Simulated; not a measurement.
The relaxed structure here is a generated cell of InP: the first start was made by placing the elements on the sites of a structure type, and the end was not matched to a known phase here, so it may be hypothetical. Known forms of InP include space group No. 216.

A relaxed structure of InP. Space group Pmma (No. 51). The numbers are results of PBE (plane waves to 420 eV, PAW, scalar-relativistic), not measurements.

```xyz
8
Lattice="5.8706 0.0000 0.0000 0.0000 5.5950 0.0000 0.0000 0.0000 6.2684" Properties=species:S:1:pos:R:3 pbc="T T T"
In     5.8575     2.7975     1.5413
In     2.9222     2.7975     4.7270
In     0.0130     2.7975     4.7270
In     2.9483     2.7975     1.5413
P      3.2907     0.0000     4.1754
P      0.3554     0.0000     2.0930
P      2.5799     0.0000     2.0930
P      5.5152     0.0000     4.1754
```

```yaml
volume_per_atom: 25.74 Å³
band_gap: no gap (metallic)
Density of states at the Fermi level: about 0.36 states/eV/atom (0.05 eV Fermi–Dirac broadening, 8×9×8 k-mesh)
shortest_distances: P–P 2.20 Å; In–P 2.88 Å; In–In 2.91 Å
k-mesh: 8×9×8
```

Band energies at high-symmetry points (eV from the Fermi level; labels of this space group; no spin-orbit coupling), from −5 eV up to 2.8 eV:

| point | energies |
|---|---|
| Γ | -3.47 -2.99 -2.82 -2.68 -2.59 -1.77 -1.44 -1.12 -0.02 0.61 1.25 1.27 1.74 2.42 |
| X | -4.29 -4.29 -3.81 -3.81 -2.84 -2.84 -1.99 -1.99 -1.38 -1.38 -0.62 -0.62 1.89 1.89 |
| S | -4.21 -4.21 -3.77 -3.77 -2.93 -2.93 -2.15 -2.15 0.32 0.32 1.51 1.51 1.61 1.61 |
| Y | -4.88 -4.59 -3.25 -2.94 -2.56 -2.13 -1.43 -0.93 -0.13 0.45 1.14 1.36 1.65 2.46 |
| Z | -4.92 -4.26 -3.25 -2.42 -2.38 -1.93 -1.60 -0.77 -0.77 -0.71 -0.42 0.66 2.50 |
| U | -4.14 -4.14 -3.10 -3.10 -2.22 -2.22 -1.81 -1.81 1.70 1.70 1.91 1.91 |
| R | -3.58 -3.58 -2.53 -2.53 -0.50 -0.50 0.60 0.60 1.58 1.58 2.32 2.32 |
| T | -4.12 -3.14 -2.21 -2.07 -1.82 -1.48 -0.70 0.01 1.04 1.90 1.91 2.04 2.25 2.32 |

No spin polarisation in the result.

No phonons are given for this end structure, so it can be a saddle point.

It was reached from a disturbed copy of a Fd-3m (No. 227) cell (AFLOW prototype AB_cF16_227_a_b (B32, as in NaTl)), against which it lies -0.43 eV/atom.
